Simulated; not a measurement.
A relaxed structure of HfN. Space group P6₃/mmc (No. 194), NiAs type. Calculation: PBEsol (plane waves to 420 eV, PAW, scalar-relativistic).

```cif
data_Hf2N2
_chemical_formula_sum 'Hf2 N2'
_space_group_name_H-M_alt 'P63/mmc'
_space_group_IT_number 194
_space_group_name_Hall '-P 6c 2c'
_cell_length_a 3.11836
_cell_length_b 3.11836
_cell_length_c 5.63187
_cell_angle_alpha 90.000
_cell_angle_beta 90.000
_cell_angle_gamma 120.000
loop_
_atom_site_label
_atom_site_type_symbol
_atom_site_symmetry_multiplicity
_atom_site_Wyckoff_symbol
_atom_site_fract_x
_atom_site_fract_y
_atom_site_fract_z
_atom_site_occupancy
Hf1 Hf 2 a 0.00000 0.00000 0.00000 1
N1 N 2 d 0.66667 0.33333 0.25000 1
```

```yaml
volume_per_atom: 11.86 Å³
band_gap: no gap (metallic)
Density of states at the Fermi level: about 0.42 states/eV/atom (0.05 eV Fermi–Dirac broadening, 17×17×8 k-mesh)
shortest_distances: Hf–N 2.29 Å; Hf–Hf 2.82 Å; N–N 3.12 Å
k-mesh: 17×17×8
```

Band energies at high-symmetry points (eV from the Fermi level; labels of this space group; no spin-orbit coupling), from −5 eV up to 4.2 eV:

```
point                                               energies
-----  -----------------------------------------------------
Γ           -2.92 -2.81 -2.19 -2.19 0.86 0.86 0.88 0.88 2.24
M                          -4.65 -3.84 -2.87 -2.74 0.04 3.95
K                             -3.22 1.36 1.69 1.69 2.07 2.07
A      -4.00 -4.00 -4.00 -4.00 0.83 0.83 1.82 1.82 1.82 1.82
L                        -4.92 -4.92 -4.26 -4.26 -0.71 -0.71
H                  -4.92 -4.92 0.80 0.80 3.27 3.27 3.42 3.42
```

No spin polarisation in the result.

The run could not lose the symmetry of its start.

The first start was generated by placing the elements on the sites of a structure type. Materials Project lists a structure of HfN in the same space group, P6₃/mmc (No. 194); the sites were not compared with it, nor with measured phases. Known forms of HfN include space group No. 225.
